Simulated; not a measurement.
Crystals of one structure type (rock salt), relaxed and computed with plane-wave PAW PBEsol.

```
crystal       a (Å)  ΔH_f (eV/atom)  B₀ by P(V) fit (GPa)
-------  ----------  --------------  --------------------
ZrC           4.669           -0.92                   236
ZrN           4.552           -1.92                   269
AlIr          5.000            0.04                   167
ZrIr     (withheld)      (withheld)            (withheld)
```

Q: Complete the blanks.

A: 
- ZrIr, a (Å): 5.363
- ZrIr, ΔH_f (eV/atom): -0.43
- ZrIr, B₀ by P(V) fit (GPa): 170

Typed or built starts, not in the databases checked: AlIr, rock salt; ZrIr, rock salt. Unstable at this level: AlIr, rock salt. All cells were relaxed under the symmetry of their starts (and spin orders); stability against distortions was not tested throughout. Rows with no word on spin ran without spin polarisation. Spin–orbit coupling is left out wherever it is not named.

Potentials: the later of the program's two PAW sets.

Formation energies count from the lowest solids of the elements computed at the same level, not from gases.
